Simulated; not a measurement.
# Polymorphs of NaTbC

Level of theory: DFT PBE, scalar-relativistic, plane waves, PAW, and for the lanthanide a 4f-in-core norm-conserving potential. Settings: cutoff 690 eV, Γ-centred meshes spaced at most about 0.3 Å⁻¹, and about 0.25 Å⁻¹ or finer for metals (2π included), Gaussian smearing. No spin polarisation.

Energies over the elements count from the elements' standard structures at the same level, with no fitted energy shifts.

These are static total energies at zero pressure. Larger cells and other orderings weren't all tried, so the list isn't exhaustive. The reference form of C is held partly by dispersion forces, which this level lacks.

Invented guesses were relaxed alike, and ends that match in structure were merged. ΔE counts from the first row. Coordination counts C atoms around Na and Tb (those within 1.25 times the shortest such distance or 1.15 times the sum of covalent radii; the shortest distance is added where it is long for a bond). The ends were matched against large subsets of the Crystallography Open Database and the Materials Project, so a missing match doesn't prove that a structure is unreported.

| # | reached from | type and space group | atoms | Å³/atom | coordination | ΔE (meV/atom) | gap on mesh (eV) | in databases |
| --- | --- | --- | --- | --- | --- | --- | --- | --- |
| 1 | TbCuSn type (P6_3/mmc) | P6_3/mmc (No. 194) | 6 | 15.9 | Na 6 from 2.9 Å, Tb 5 | 0 | 0.00 | no match |
| 2 | BaAsPd type (P-6m2) | P-6m2 (No. 187) | 3 | 24.9 | Na 6 from 3.6 Å, Tb 3 | 201 | 0.00 | no match |
| 3 | random cell | P4mm (No. 99) | 3 | 25.3 | Na 4 from 3.4 Å, Tb 4 | 212 | 0.00 | no match |
| 4 | KCuSe type (P6_3/mmc) | P6_3/mmc (No. 194) | 6 | 16.6 | Na 3, Tb 6 | 375 | 0.00 | no match |
| 5 | random cell | P4/mmm (No. 123) | 3 | 23.4 | Na 4, Tb 2 | 556 | 0.00 | no match |
| 6 | random cell | P4/mmm (No. 123) | 3 | 35.5 | Na 8 from 4.1 Å, Tb 2 | 1097 | 0.00 | no match |

The lowest: Space group P6_3/mmc (No. 194), hexagonal, a = 4.475 Å, c = 5.516 Å. Around Na lie 2 Na at 2.76 Å, 6 C at 2.93 Å and 6 Tb at 2.93 Å; Tb is surrounded by 3 C at 2.58 Å, 2 C at 2.76 Å, 6 Na at 2.93 Å and 6 Tb at 3.78 Å; C is surrounded by 3 Tb at 2.58 Å, 2 Tb at 2.76 Å and 6 Na at 2.93 Å. Its energy over the elements is +0.34 eV/atom. It can't be a ground state, since the elements alone are lower. An observed structure of this formula, if there is one, may be missing.

```yaml
crystal:
  lattice:
    - [4.47451, 0.00000, 0.00000]
    - [-2.23726, 3.87504, 0.00000]
    - [0.00000, 0.00000, 5.51602]
  atoms:
    - { symbol: Na, position: [0.00000, 0.00000, 0.50000] }
    - { symbol: Na, position: [0.00000, 0.00000, 0.00000] }
    - { symbol: Tb, position: [0.66667, 0.33333, 0.75000] }
    - { symbol: Tb, position: [0.33333, 0.66667, 0.25000] }
    - { symbol: C, position: [0.66667, 0.33333, 0.25000] }
    - { symbol: C, position: [0.33333, 0.66667, 0.75000] }
```

The second: Space group P-6m2 (No. 187), hexagonal, a = 3.993 Å, c = 5.414 Å. Na has 6 C at 3.56 Å, 6 Tb at 3.56 Å and 6 Na at 3.99 Å; Tb has 3 C at 2.31 Å, 6 Na at 3.56 Å and 6 Tb at 3.99 Å; C has 3 Tb at 2.31 Å and 6 Na at 3.56 Å. Counting C atoms around Na and Tb, the first has Na 6 from 2.9 Å, Tb 5 and the second has Na 6 from 3.6 Å, Tb 3. Cells relaxed within their symmetry can be saddle points.

```
Na Tb C
1.0
     3.99335    0.00000    0.00000
    -1.99668    3.45835    0.00000
     0.00000    0.00000    5.41435
Na Tb C
1 1 1
Direct
  0.00000 0.00000 0.00000
  0.66667 0.33333 0.50000
  0.33333 0.66667 0.50000
```

Some types were kept out of the candidates beforehand, so the set may lack a known form.

The lanthanide is trivalent by construction, without f bands, f moments or other valences. The reference runs of the other elements, and any phases without the lanthanide, used 420 eV, which shifts energies against them by under 10 meV/atom. The lanthanide's reference is the lowest of its hcp, dhcp and fcc cells.
